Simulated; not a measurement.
Input:

Ti₂AlN:
```cif
data_Al2N2Ti4
_chemical_formula_sum 'Ti4 Al2 N2'
_space_group_name_H-M_alt 'P63/mmc'
_space_group_IT_number 194
_space_group_name_Hall '-P 6c 2c'
_cell_length_a 2.99548
_cell_length_b 2.99548
_cell_length_c 13.63036
_cell_angle_alpha 90.000
_cell_angle_beta 90.000
_cell_angle_gamma 120.000
loop_
_atom_site_label
_atom_site_type_symbol
_atom_site_symmetry_multiplicity
_atom_site_Wyckoff_symbol
_atom_site_fract_x
_atom_site_fract_y
_atom_site_fract_z
_atom_site_occupancy
Ti1 Ti 4 f 0.33333 0.66667 0.08520 1
Al1 Al 2 d 0.66667 0.33333 0.25000 1
N1 N 2 a 0.00000 0.00000 0.00000 1
```

This is the PBE-relaxed structure.

Task: All from DFT-PBE with PAW potentials, unless another level is named. Predict the electronic character.

Result: metallic (no gap).

Task: Give the formation energy from the elements (no fitted shifts).

Result: -1164 meV/atom.

Task: And the density of states at the Fermi level?

Result: 0.51 states/eV per atom (mean over ±0.08 eV).

Space group P6_3/mmc. The workflow started from a Materials Project entry (that database holds measured and hypothetical structures alike); the Crystallography Open Database copy checked does not list it. Its standing as an ambient phase is unchecked. The PBE relaxation kept the symmetry of its start; its stability against distortions is not shown here. The run is not spin-polarised. The references are the lowest solids computed at this level, not always the standard phases (solids in place of the gases).

Potentials: the later of the program's two PAW sets.
